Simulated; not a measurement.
Space group Fm-3m (No. 225); a = b = c = 5.0779 Å, α = β = γ = 90.00°

```json
[
 {"atom": "S", "site": "4a", "symmetry": "m-3m", "x": "0.0000", "y": "0.0000", "z": "0.0000"},
 {"atom": "Zn", "site": "4b", "symmetry": "m-3m", "x": "0.5000", "y": "0.5000", "z": "0.5000"}
]
```

All S atoms are moved by 0.15 Å along [001], the rest is kept.

Task: Which space group has the crystal after this change?

Result: Tetragonal, point group 4mm (order 8, from 48), Pearson symbol tI4. (No energy is implied.) Sites in one of the equivalent settings:

Space group I4mm (No. 107); a = b = 3.591 Å, c = 5.078 Å, α = β = γ = 90.00°

| atom | site | symmetry | x | y | z |
|---|---|---|---|---|---|
| S | 2a | 4mm | 0.0000 | 0.0000 | 0.9705 |
| Zn | 2a | 4mm | 0.0000 | 0.0000 | 0.5000 |

The structure was relaxed: HSE06, not spin-polarised, no dispersion term. These elements were put into this structure type; it need not be a real phase. By spglib and pymatgen, symprec 0.01 Å.
